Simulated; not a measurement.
TePb (NiAs type, P6_3/mmc), DFT-PBE with PAW potentials, all energies at zero smearing, with the estimated change up to a 700 eV cutoff added, with one set of potentials and settings (totals compare only within such a set). Cell of 8 atoms (4 Te, 4 Pb): -75548.474 eV.

```tsv
element	reference phase	E (eV/atom)
Te	P3_221, 3 atoms in the cell	-6979.9590
Pb	Fm-3m, 1 atoms in the cell	-11906.4191
```

Formation energy per atom, worked out: (-75548.474 − 4×(-6979.9590) − 4×(-11906.4191))/8 = -0.370 eV/atom (-36 kJ per mol of atoms), at 0 K, without zero-point energy or fitted corrections.

The workflow started from a Materials Project entry (that database holds measured and hypothetical structures alike); the Crystallography Open Database copy checked does not list it. It is not the phase usual at ambient conditions (space group No. 225). Symmetry was held in the PBE relaxation; its stability against distortions is not shown here. The references are the lowest solids computed at this level, not always the standard phases. Scalar-relativistic: spin–orbit coupling is off unless named, which matters more the heavier the elements.

Potentials: the later of the program's two PAW sets.
